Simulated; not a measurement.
A: Si (space group Pm-3n), a = b = c = 4.8663 Å, α = β = γ = 90.00°
B: hypothetical Nb (diamond), a = 5.806 Å, b = 5.806 Å, c = 5.806 Å, α = 90.00°, β = 90.00°, γ = 90.00°
C: CaO (rock salt), a = b = c = 4.7670 Å, α = β = γ = 90.00°
D: MgO (rock salt), a = 4.214 Å, b = 4.214 Å, c = 4.214 Å, α = 90.00°, β = 90.00°, γ = 90.00°
E: hypothetical Mo (simple cubic), a = 2.569 Å, b = 2.569 Å, c = 2.569 Å, α = 90.00°, β = 90.00°, γ = 90.00°

Scan: energy against volume (even scaling of the relaxed cell, symmetry kept). All come from one method, each on a k mesh of its own. All were relaxed with their symmetry unable to fall. Mo is run without spin polarisation. Mo was placed on the given prototype; in this space group it isn't among the measured cells at hand, so it is a hypothetical phase, unless it forms under other conditions; the measured ambient cells at hand have space group No. 229. Nb is run without spin polarisation. Nb was placed on the diamond prototype; in this space group it isn't among the measured cells at hand, so it is a hypothetical phase, unless it forms under other conditions; the measured ambient cells at hand have space group No. 229. Si was placed on the given prototype; in this space group it isn't among the measured cells at hand, so whether it has been observed is unchecked; the measured ambient cells at hand have space group No. 227. The relaxation of CaO began in Cmce and ended in this group. The relaxation of MgO began in P3_121 and ended in this group.

Q: Order them by bulk modulus (fitted) (lowest first) at the level PBEsol (plane waves to 420 eV, PAW, scalar-relativistic).

A: B (77.3 GPa), A (91.7 GPa), C (115 GPa), D (157 GPa), E (207 GPa)

(A scan under strain: stresses follow from slopes of the energy per volume, elastic moduli from its curvatures.)
